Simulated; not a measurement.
Data sheet: Lu₃InN (DFT)

Lu$_{3}$InN:
Space group Pm-3m (No. 221); a = b = c = 4.618 Å, α = β = γ = 90.00°

| atom | site | symmetry | x | y | z |
|---|---|---|---|---|---|
| In | 1a | m-3m | 0.0000 | 0.0000 | 0.0000 |
| Lu | 3c | 4/mm.m | 0.0000 | 0.5000 | 0.5000 |
| N | 1b | m-3m | 0.5000 | 0.5000 | 0.5000 |

Space group Pm-3m (No. 221), anti-perovskite; conventional cell a = b = c = 4.618 Å, α = β = γ = 90.00°.

Method: DFT-PBEsol with PAW potentials. Geometry: relaxed at this level of theory. Other levels are named where they apply.

Cell and energy:

```json
{
  "volume_per_atom": "19.70 Å³",
  "density": "11.02 g/cm³",
  "Formation energy from the elements (no fitted shifts)": "-1074 meV/atom"
}
```

Electronic structure:

```json
{
 "electronic_character": "metallic (no gap)",
 "Density of states at the Fermi level": "0.36 states/eV per atom (mean over ±0.08 eV)",
 "Gap with spin–orbit coupling": "none (metallic)"
}
```

Mechanics:

```json
{
  "Bulk modulus (Birch–Murnaghan fit)": "104 GPa",
  "Pressure derivative B′": "4.2",
  "Elastic constants (relaxed ions, GPa)": "C11 = 218, C12 = 47.7, C44 = 74.2",
  "mechanical_stability": "stable (all eigenvalues of C positive)",
  "hill_bulk_and_shear_moduli": "104 and 78.3 GPa",
  "Young's modulus": "188 GPa",
  "Poisson's ratio": "0.20",
  "debye_temperature_from_the_elastic_constants": "324 K"
}
```

Charges:

```json
{
  "bader_charges": "In -1.84, Lu +1.27, N -1.96 e"
}
```

The workflow started from an entry of the Crystallography Open Database (COD). Its standing as an ambient phase is unchecked. The cell was relaxed with PBEsol under the symmetry of its start; whether a distortion lowers the energy is not shown. With an odd number of electrons in the cell and no spin polarisation, the count alone makes it a metal. As this level gives no gap, shear constants depend on the k-mesh and smearing (Fermi–Dirac, 0.1 eV here). The references are the lowest solids computed at this level, not always the standard phases (solids in place of the gases). Scalar-relativistic: spin–orbit coupling is off unless named, which matters more the heavier the elements.

Potentials: the later of the program's two PAW sets.
